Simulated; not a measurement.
A starting guess for Si:

```xyz
2
Lattice="0.0000 2.7150 2.7150 2.7150 0.0000 2.7150 2.7150 2.7150 0.0000" Properties=species:S:1:pos:R:3 pbc="T T T"
Si     2.7150     2.7150     2.7150
Si     4.0725     4.0725     4.0725
```

Q: What pressure does the unnamed program at the r²SCAN level (PAW) find here?

A: 0.8 GPa.

Q: Cell and atoms are relaxed under the start's symmetry. What changes?

A: The volume grows by 0.8 % and the energy changes by 0 meV/atom; space group Fd-3m. Structure at the end of this first relaxation, on an 8×8×8 k-mesh:
```xyz
2
Lattice="0.0000 2.7222 2.7222 2.7222 0.0000 2.7222 2.7222 2.7222 0.0000" Properties=species:S:1:pos:R:3 pbc="T T T"
Si     2.7222     2.7222     2.7222
Si     4.0833     4.0833     4.0833
```

The r²SCAN relaxation kept the symmetry of its start.

Potentials: the later of the program's two PAW sets.
